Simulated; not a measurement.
Input:

Input:
```yaml
crystal:
  lattice:
    - [1.2610008512, 0.7280391809, 6.17761]
    - [-1.2610008512, 0.7280391809, 6.17761]
    - [0.0, -1.4560783618, 6.17761]
  atoms:
    - { symbol: C, position: [0.736111, 0.736111, 0.736111] }
    - { symbol: C, position: [0.819444, 0.819444, 0.819444] }
    - { symbol: C, position: [0.180556, 0.180556, 0.180556] }
    - { symbol: C, position: [0.263889, 0.263889, 0.263889] }
    - { symbol: C, position: [0.958333, 0.958333, 0.958333] }
    - { symbol: C, position: [0.041667, 0.041667, 0.041667] }
kpoints:
  mp_grid: { grid: [11, 11, 11] }
basis: { xc_grid: 2 }
hamiltonian:
  xc: pbesol
  pseudopotentials: { paw: { folder: ./paw }, kind: paw }
scf:
  occupations: { method: gaussian, width: 0.05 }
relax:
  f_tol: 0.02
  max_steps: 150
  cell: {}
output: { eigenvalues: true }
```

Output (shortened):

```
basis.fft_grid_basis auto: the FFT boxes are laid along the combinations [[1, 0, -1], [0, 1, -1], [0, 0, 1]] of the cell's own vectors, 2.522, 2.522 and 6.347 …
Pseudopotential: C, paw, valence charge 4
Functional definition: PBEsol
Crystal: 6 atoms, lattice volume = 34.028 Å³
Basis set: ecut = 420 eV, 669 PW (Γ), FFT grids on a1−a3, a2−a3, a3, exchange–correlation on 36×36×90 points (8 copies of the dense FFT grid, shifted against one another)
Bands: 18, of which v1, the nominal top of the filled ones, is band 12 counted from 1 (11 counted from 0)
Symmetry: 12 space group operations
Space group: R-3m (ITA 166), of the structure as read, at distance tolerance 3.2e-5 Å
k-points: 146 of 1331
SCF 1 converged in 7 iterations: F = -1479.905502 eV  dr2 = 2.60e-9
relax step   1: F+E_penalty+E_count = -1479.90550185 eV  Δ(F+E_penalty+E_count) = +0.000e0 eV  max|allowed force component| = 3.482e-1 eV/Å  Δτ_max = 0.0000 Å  P = -4.005 GPa  Ω = 34.028 Å³  (7 SCF iters, dr2 threshold 1.00e-7 eV, accepted)
Crystal: 6 atoms, lattice volume = 33.830 Å³
Basis set: ecut = 420 eV, 663 PW (Γ), FFT grids on a1−a3, a2−a3, a3, exchange–correlation on 36×36×90 points (8 copies of the dense FFT grid, shifted against one another)
SCF 2 converged in 6 iterations: F = -1479.924257 eV  dr2 = 1.23e-10
relax step   2: F+E_penalty+E_count = -1479.92425663 eV  Δ(F+E_penalty+E_count) = -1.875e-2 eV  max|allowed force component| = 4.290e-1 eV/Å  Δτ_max = 0.0098 Å  P = -1.688 GPa  Ω = 33.830 Å³  energy of the carried Pulay correction = +7.637e-4 eV  (6 SCF …
Crystal: 6 atoms, lattice volume = 33.788 Å³
Basis set: ecut = 420 eV, 657 PW (Γ), FFT grids on a1−a3, a2−a3, a3, exchange–correlation on 36×36×90 points (8 copies of the dense FFT grid, shifted against one another)
SCF 3 converged in 6 iterations: F = -1479.929573 eV  dr2 = 3.60e-12
relax step   3: F+E_penalty+E_count = -1479.92957341 eV  Δ(F+E_penalty+E_count) = -5.317e-3 eV  max|allowed force component| = 2.217e-1 eV/Å  Δτ_max = 0.0030 Å  P = -1.044 GPa  Ω = 33.788 Å³  energy of the carried Pulay correction = +9.285e-4 eV  (6 SCF …
Crystal: 6 atoms, lattice volume = 33.716 Å³
SCF 4 converged in 6 iterations: F = -1479.931373 eV  dr2 = 1.30e-11
relax step   4: F+E_penalty+E_count = -1479.93137303 eV  Δ(F+E_penalty+E_count) = -1.800e-3 eV  max|allowed force component| = 6.067e-3 eV/Å  Δτ_max = 0.0034 Å  P = -0.041 GPa  Ω = 33.716 Å³  energy of the carried Pulay correction = +1.204e-3 eV  (6 SCF …
Crystal: 6 atoms, lattice volume = 33.713 Å³
SCF 5 converged in 6 iterations: F = -1479.931386 eV  dr2 = 1.08e-14
relax step   5: F+E_penalty+E_count = -1479.93138596 eV  Δ(F+E_penalty+E_count) = -1.294e-5 eV  max|allowed force component| = 1.645e-4 eV/Å  Δτ_max = 0.0001 Å  P = +0.000 GPa  Ω = 33.713 Å³  energy of the carried Pulay correction = +1.216e-3 eV  (6 SCF …
Crystal: 6 atoms, lattice volume = 33.713 Å³
SCF 6 converged in 7 iterations: F = -1479.930320 eV  dr2 = 3.40e-15
relax step   6: F+E_penalty+E_count = -1479.93032016 eV  Δ(F+E_penalty+E_count) = +1.066e-3 eV  max|allowed force component| = 8.314e-4 eV/Å  Δτ_max = 0.0000 Å  P = -0.057 GPa  Ω = 33.713 Å³  stress off target by 1.05e-1 GPa  SCF on the basis re-selected at …
Crystal: 6 atoms, lattice volume = 33.709 Å³
SCF 7 converged in 6 iterations: F = -1479.930338 eV  dr2 = 3.37e-14
relax step   7: F+E_penalty+E_count = -1479.93033796 eV  Δ(F+E_penalty+E_count) = -1.780e-5 eV  max|allowed force component| = 6.341e-5 eV/Å  Δτ_max = 0.0000 Å  P =  0.000 GPa  Ω = 33.709 Å³  energy of the carried Pulay correction = +1.589e-5 eV  (6 SCF …
Crystal: 6 atoms, lattice volume = 33.709 Å³
SCF 8 converged in 7 iterations: F = -1479.930321 eV  dr2 = 2.19e-16
relax step   8: F+E_penalty+E_count = -1479.93032150 eV  Δ(F+E_penalty+E_count) = +1.646e-5 eV  max|allowed force component| = 5.495e-5 eV/Å  Δτ_max = 0.0000 Å  P = -0.001 GPa  Ω = 33.709 Å³  stress off target by 1.30e-3 GPa  SCF on the basis re-selected at …
SCF converged after 7 iterations
Stability not checked: this state was not tested for a lower state beside it, because too few of the mixer's solves of this state at the end of the SCF gave a …
Free energy (F): -1479.930321 eV
Harris-Foulkes:  -1479.930321 eV  (|F-HF|=2.27e-13)
Internal energy: -1479.930321 eV  (E = F + TS)
E sigma→0 (E₀):  -1479.930321 eV
Fermi energy:    15.878993 eV
--- Per-component energies (eV) ---
  E_band       = 106.213596
  E_kinetic    = 539.550868
  E_local      = -328.765260  (includes V_loc(G=0)·N_el)
  E_nonlocal   = 138.055323
  E_hartree    = 78.523294
  E_xc         = -284.816398
  E_vxc        = -352.864673  (∫ρ·V_xc dr)
  E_paw        = -576.425075  (= ΣΔE_a)
  E_vpaw       = -46.809370  (= ΣTr[D̂ρ^β])
  E_aug_tail   = 0.000119  (compensation charges beyond the density's cutoff)
  E_ewald      = -1046.179796
  E_core_change = 0.126603  (= ΣΔE_core)
  E_smearing   =  0.000000  (= −TS)
  E_closure    = 0.000000  (closes the sum)
  Σ components = -1479.930321   (vs F -1479.930321, Δ=0.00e0)
--- Forces (eV/Å), atoms counted from 1 ---
  atom   1  C      0.00000000     0.00000000    -0.00004678
  atom   2  C      0.00000000     0.00000000    -0.00001722
  atom   3  C      0.00000000     0.00000000     0.00001722
  atom   4  C      0.00000000     0.00000000     0.00004678
  atom   5  C      0.00000000     0.00000000     0.00005495
  atom   6  C      0.00000000     0.00000000    -0.00005495
  max |Σ_I F_I| component: 9.25e-18 eV/Å
--- Stress (GPa, compression-positive) ---
       -0.001300       0.000000       0.000000
        0.000000      -0.001300       0.000000
        0.000000       0.000000       0.000584
  P = ⅓ Tr σ = -0.0007 GPa (-0.007 kbar)
--- Band table (eV; the first three rows and the last of 146) ---
  k-point 0: bands = ["-8.1830", "-5.2125", "-5.1552", "3.8742", "3.9462", "11.1823", "11.1823", "11.2296", "11.2296", "13.3553", "13.6855", "13.6855", "18.8306", "18.8306", "19.0821", "21.6586", "21.6586", "21.6869"]
  k-point 1: bands = ["-7.9734", "-5.1598", "-4.8039", "3.7422", "4.3889", "9.9826", "10.4986", "10.6794", "10.9135", "12.7238", "13.0689", "13.3292", "19.0091", "19.3439", "19.4575", "21.2877", "22.2996", "22.3078"]
  k-point 2: bands = ["-7.3474", "-4.7275", "-4.0315", "3.8877", "5.0928", "7.5858", "8.5436", "9.7365", "10.0455", "10.6188", "12.2784", "12.5179", "19.0451", "19.9429", "20.4438", "20.6910", "22.8736", "23.6575"]
  k-point 145: bands = ["-7.2752", "-7.1545", "-2.2552", "0.0952", "9.4137", "9.6263", "9.7674", "10.2358", "11.5228", "11.9469", "11.9556", "12.5698", "19.6262", "20.1786", "20.2457", "21.0520", "21.1004", "21.5231"]
--- Relaxed structure (6 steps of the walk, 6 accepted, 2 SCFs on fresh bases) ---
  F+E_penalty+E_count = -1479.93032150 eV   max|allowed force component| = 5.495e-5 eV/Å   (the final SCF, on the basis selected at the relaxed cell)
  cell:  # Å, volume = 33.7091 Å³
    - [1.2515406886956513, 0.7225773535202039, 6.2124976975220045]
    - [-1.2515406886956513, 0.7225773535202039, 6.2124976975220045]
    - [0.0, -1.4451547070404078, 6.2124976975220045]
  atoms:
    - { symbol: C, position: [0.7356692338718785, 0.7356692338718785, 0.7356692338718785] }
    - { symbol: C, position: [0.8193459336355203, 0.8193459336355203, 0.8193459336355203] }
    - { symbol: C, position: [0.18065406636447967, 0.18065406636447967, 0.18065406636447967] }
    - { symbol: C, position: [0.26433076612812134, 0.26433076612812134, 0.26433076612812134] }
    - { symbol: C, position: [0.9587901215376963, 0.9587901215376963, 0.9587901215376963] }
    - { symbol: C, position: [0.04120987846230369, 0.04120987846230369, 0.04120987846230369] }
```

Cost: very roughly 40 core-seconds on shared cores.

The start of the workflow was typed in or built on a structure type; it is the 9R stacking polytype of diamond, with every carbon bonded to four others, and not rhombohedral graphite, which shares space group No. 166. It is not the phase usual at ambient conditions (space group No. 194, 227). Symmetry was held in the PBEsol relaxation; its stability against distortions is not shown here.

Potentials: the earlier of the program's two PAW sets. The files were generated under PBE; for other functionals the program regenerates the frozen cores, and for LDA and PBEsol the local potential too.

The program is a plane-wave DFT code.
